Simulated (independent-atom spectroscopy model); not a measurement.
## Angle-resolved photoemission from 3.3 nm Ni on Si

Simulated: angle-resolved photoelectron peak ratio of a uniform film on a substrate, with effective attenuation lengths from TPP-2M inelastic mean free paths (nominal band gaps) corrected for elastic scattering by the single-scattering albedo, Dirac-Hartree-Slater cross sections, magic-angle geometry in the dipole approximation. Angles are from the surface normal. Film Ni (8.86 g/cm³) on Si (2.33 g/cm³), photon energy 5414.7 eV, peaks Ni 2s (film) and Si 1s (substrate).

Attenuation lengths: 4.46 nm for the film peak in the film, 3.70 nm for the substrate peak in the film and 6.42 nm in the substrate.

The ratio is R = R∞·[1 − exp(−d/(L_f cos θ))]/exp(−d/(L_s cos θ)), with L_f and L_s the first two lengths and R∞ = 0.8315 the ratio of the bulk signals, which holds the third.

| emission angle (°) | film/substrate ratio |
| --- | --- |
| 0 | 1.06 |
| 10 | 1.08 |
| 20 | 1.17 |
| 30 | 1.34 |
| 40 | 1.65 |
| 45 | 1.90 |
| 50 | 2.27 |
| 55 | 2.85 |
